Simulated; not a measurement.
The relaxed structure here is a generated cell of TiB2: the first start was made by placing the elements on the sites of a structure type, and the end was not matched to a known phase here, so it may be hypothetical. Known forms of TiB2 include space group No. 191.

A relaxed structure of TiB2. These are r2SCAN (plane waves to 500 eV, PAW, scalar-relativistic) values and carry that method's errors.

```cif
data_B4Ti2
_chemical_formula_sum 'Ti2 B4'
_space_group_name_H-M_alt 'P 1'
_space_group_IT_number 1
_cell_length_a 7.37515
_cell_length_b 7.06369
_cell_length_c 3.01971
_cell_angle_alpha 83.781
_cell_angle_beta 72.201
_cell_angle_gamma 24.019
loop_
_space_group_symop_operation_xyz
  'x, y, z'
loop_
_atom_site_label
_atom_site_type_symbol
_atom_site_fract_x
_atom_site_fract_y
_atom_site_fract_z
_atom_site_occupancy
Ti1 Ti 0.01781 0.01781 0.98219 1
Ti2 Ti 0.24706 0.24706 0.75294 1
B1 B 0.79697 0.46225 0.53775 1
B2 B 0.46225 0.79697 0.20303 1
B3 B 0.69355 0.03036 0.96964 1
B4 B 0.03036 0.69355 0.30645 1
```

Find the space group and the Wyckoff positions (tolerance 0.01 Å).

Space group Fmm2 (No. 42); a = 3.040 Å, b = 5.218 Å, c = 13.796 Å, α = β = γ = 90.00°

```json
[
 {"atom": "Ti", "site": "4a", "symmetry": "mm2", "x": "0.0000", "y": "0.0000", "z": "0.9822"},
 {"atom": "Ti", "site": "4a", "symmetry": "mm2", "x": "0.0000", "y": "0.0000", "z": "0.7529"},
 {"atom": "B", "site": "8c", "symmetry": "m..", "x": "0.0000", "y": "0.1674", "z": "0.3704"},
 {"atom": "B", "site": "8c", "symmetry": "m..", "x": "0.0000", "y": "0.1684", "z": "0.1380"}
]
```

Give the shortest distances between elements (the closest pairs, up to four, under 3.6 Å).

B–B 1.74 Å; B–Ti 2.32 Å; Ti–Ti 3.02 Å.

The volume per atom is 9.12 Å³ and the band gap is no gap (metallic). The density of states at the Fermi level is about 0.24 states/eV/atom (0.05 eV Fermi–Dirac broadening, 14×14×14 k-mesh).

No spin polarisation in the result.

The run could not lose the symmetry of its start: the end is stationary, and may be a saddle point rather than a minimum.
